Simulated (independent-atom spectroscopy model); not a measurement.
Simulated for a thin specimen: atoms × partial cross section (first Born approximation, Dirac-Hartree-Slater continuum), single scattering, no white lines or giant resonances. Listed are K, p, d and f edges from 35 to 3200 eV; where a pair is split by more than 0.35 of the window only the lower edge is given, and overlap of windows is ignored. Conditions: 200 keV beam, collection semi-angle 50 mrad, window 100 eV.

Problem. Every element of the compound shows at least one peak. Which elements are present, and in what ratio?

```tsv
edge (eV)	relative intensity
55	100.0
161	8.2
295	6.3
1434	0.36
```

In this model the signal per atom, relative to the largest, is 1.00 for the peak at 55, 0.157 for the peak at 295.

Solution. K₂Se₅. Assignments: 55 Se M4,5, 161 Se M2,3, 295 K L2,3, 1434 Se L3. Intensity over signal per atom gives Se 100.0/1.00 ≈ 100, K 6.3/0.157 ≈ 40, in the ratio 5 : 2.
